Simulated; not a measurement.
In₂O₃:
```
In2O3
1.0
    2.75636     1.59138     4.84469
   -2.75636     1.59138     4.84469
    0.00000    -3.18277     4.84469
In O
4 6
Direct
  0.14255   0.14255   0.14255
  0.85745   0.85745   0.85745
  0.35745   0.35745   0.35745
  0.64255   0.64255   0.64255
  0.54580   0.25000   0.95420
  0.45420   0.75000   0.04580
  0.95420   0.54580   0.25000
  0.04580   0.45420   0.75000
  0.25000   0.95420   0.54580
  0.75000   0.04580   0.45420
```

This is the PBEsol-relaxed structure.

Problem. All from PBEsol in a plane-wave PAW code, unless another level is named. Give the Born charges (a third of the trace).

Solution. In +3.35, O -2.24 e.

Problem. Next, the electronic dielectric constant ε∞ (DFPT)?

Solution. 5.24 (xx = yy), 4.98 (zz).

Space group R-3c (corundum). The workflow started from a Materials Project entry (that database holds measured and hypothetical structures alike); the Crystallography Open Database files this formula in space group No. 167, but the cells were not matched. It is not the phase usual at ambient conditions (space group No. 206). The PBEsol relaxation kept the symmetry of its start; its stability against distortions is not shown here. Spin–orbit coupling is left out wherever it is not named.

Potentials: the earlier of the program's two PAW sets. The files were generated under PBE; for other functionals the program regenerates the frozen cores, and for LDA and PBEsol the local potential too.
